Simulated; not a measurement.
ZnSnN$_{2}$:
```
ZnSnN2
1.0
    1.60136     0.92454     5.21279
   -1.60136     0.92454     5.21279
    0.00000    -1.84909     5.21279
Sn Zn N
1 1 2
Direct
  0.00000   0.00000   0.00000
  0.50000   0.50000   0.50000
  0.25343   0.25343   0.25343
  0.74657   0.74657   0.74657
```

Relaxed with PBE. Special points in fractions of this cell's reciprocal vectors: Γ (0.000, 0.000, 0.000); T (0.500, 0.500, 0.500); H2 (0.812, 0.188, 0.500); H0 (0.500, -0.188, 0.188); L (0.500, 0.000, 0.000); S0 (0.344, -0.344, 0.000); S2 (0.656, 0.000, 0.344); F (0.500, 0.000, 0.500).

Q: List the band energies nearest the valence-band maximum at these points for PBE (plane waves, PAW).

A: In eV from the valence-band maximum; about four levels below and three above (degenerate sets whole), none deeper than 8.9 eV; points with the same levels are listed once.

```json
[
 {"k": "Γ", "below": "-0.93 -0.93 -0.75 -0.18 -0.18", "above": "0.45 3.38 7.81"},
 {"k": "T", "below": "-0.60 -0.60 -0.56 -0.56", "above": "2.96 3.61 7.59"},
 {"k": "H2", "below": "-4.04 -3.42 -1.47 -1.40", "above": "3.77 4.33 7.00"},
 {"k": "L", "below": "-2.61 -2.55 -2.06 -1.27", "above": "2.92 4.04 6.81"},
 {"k": "S0", "below": "-4.63 -3.26 -1.70 -1.29", "above": "3.60 4.95 6.64"},
 {"k": "F", "below": "-3.01 -2.72 -0.12 -0.08", "above": "0.62 3.58 7.46"}
]
```

Space group R-3m. The cell is a constructed one: a structure type filled with these elements; neither database checked (COD, Materials Project) lists it. Its standing as an ambient phase is unchecked. The PBE relaxation kept the symmetry of its start; whether a distortion lowers the energy is not shown. Scalar-relativistic: spin–orbit coupling is off unless named, which matters more the heavier the elements.

Potentials: the later of the program's two PAW sets.
